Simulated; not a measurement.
ZrN (rock salt)

```
CELL_PARAMETERS angstrom
      0.00000     2.29761     2.29761
      2.29761     0.00000     2.29761
      2.29761     2.29761     0.00000
ATOMIC_POSITIONS crystal
  N  0.00000 0.00000 0.00000
  Zr 0.50000 0.50000 0.50000
```

In this cell atom 1 (N, nearest neighbour Zr at 2.298 Å; its periodic images, 3.2 Å or more away, move with it) is moved by u·(0.707, 0.707, 0.000) + v·(0.000, 0.000, 1.000); the rest is frozen.

Method: PBE (plane waves to 420 eV, PAW, scalar-relativistic). k mesh 14×14×14 (Γ-centred), Fermi-Dirac smearing 0.05 eV. E stands for the smeared free energy. Points where atoms come too close for the PAW data are left out (x in tables, blank in figures). With partly filled bands, energies and forces of such displacements shift with the k mesh and the smearing. The PAW data are the program's earlier set. ZrN is run without spin polarisation. ZrN was relaxed with its symmetry unable to fall. The last digit holds for this mesh only.

Changes of ΔE (eV/cell) from the point u = 0.000 Å, v = 0.000 Å when one coordinate moves alone (two changes are said to add if the coupling is within 5 % of the smaller one, nearly so within 20 %):

```tsv
point	change
u = 0.000 Å, v = -0.380 Å	0.7926
u = 0.000 Å, v = -0.190 Å	0.1838
u = -0.570 Å, v = 0.000 Å	1.5360
u = -0.380 Å, v = 0.000 Å	0.7109
u = -0.190 Å, v = 0.000 Å	0.1785
u = 0.190 Å, v = 0.000 Å	0.1785
u = 0.380 Å, v = 0.000 Å	0.7109
u = 0.570 Å, v = 0.000 Å	1.5360
u = 0.000 Å, v = 0.190 Å	0.1838
u = 0.000 Å, v = 0.380 Å	0.7926
```

Problem. Do the two effects add at u = -0.570 Å, v = -0.190 Å? Give the computed change.

Solution. The sum of the single changes is 1.5360 + (0.1838) = 1.7198; the calculation gives 1.6274, so the coupling contributes -0.0924 (over 20 % of the smaller single change, not additive).

Problem. Do the two effects add at u = 0.570 Å, v = -0.380 Å? Give the computed change.

Solution. The sum of the single changes is 1.5360 + (0.7926) = 2.3286; the calculation gives 1.8589, so the coupling contributes -0.4697 (over 20 % of the smaller single change, not additive).

Problem. Do the two effects add at u = 0.380 Å, v = 0.190 Å? Give the computed change.

Solution. The sum of the single changes is 0.7109 + (0.1838) = 0.8947; the calculation gives 0.8618, so the coupling contributes -0.0329 (under 20 % of the smaller single change, nearly additive).

(For displaced atoms, the force is minus the slope of the energy, and its curvature is a force constant, which sets phonon frequencies.)
